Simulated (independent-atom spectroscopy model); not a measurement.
# X-ray reflectivity of AlAs / Si

Model calculation of the specular X-ray reflectivity by Parratt recursion with Névot-Croce roughness and Henke factors; no beam divergence or background; θ is the grazing angle of incidence, not 2θ. Photon energy 8047.8 eV; layers from the top.

| layer | density (g/cm³) | thickness (nm) | roughness of its top (nm) |
| --- | --- | --- | --- |
| AlAs | 3.39 | 7.53 | 0.5 |
| Si | 2.33 | substrate | 0.9 |

```
θ (°)  log₁₀ R
  0.1    -0.01
 0.15    -0.02
  0.2    -0.04
 0.25    -0.58
  0.3    -0.99
 0.35    -1.33
  0.4    -1.65
 0.45    -1.96
  0.5    -2.28
 0.55    -2.59
  0.6    -2.86
 0.65    -3.04
  0.7    -3.14
 0.75    -3.20
  0.8    -3.26
 0.85    -3.33
  0.9    -3.44
 0.95    -3.57
    1    -3.72
 1.05    -3.88
  1.1    -4.04
 1.15    -4.19
  1.2    -4.30
 1.25    -4.38
  1.3    -4.44
 1.35    -4.49
  1.4    -4.56
 1.45    -4.63
  1.5    -4.73
 1.55    -4.83
  1.6    -4.94
 1.65    -5.06
  1.7    -5.17
 1.75    -5.26
  1.8    -5.35
 1.85    -5.43
  1.9    -5.50
 1.95    -5.58
    2    -5.65
 2.05    -5.74
  2.1    -5.83
 2.15    -5.92
  2.2    -6.02
 2.25    -6.11
  2.3    -6.21
 2.35    -6.29
  2.4    -6.38
 2.45    -6.47
  2.5    -6.55
 2.55    -6.64
  2.6    -6.73
 2.65    -6.82
  2.7    -6.91
 2.75    -7.01
  2.8    -7.10
 2.85    -7.19
  2.9    -7.29
 2.95    -7.38
    3    -7.48
 3.05    -7.57
```

The reflectivity stays below one half from 0.25° on. Away from its ends the grid shows no minima deeper than 0.02 in log₁₀ R, and log₁₀ R is -7.6 at 3.05°.
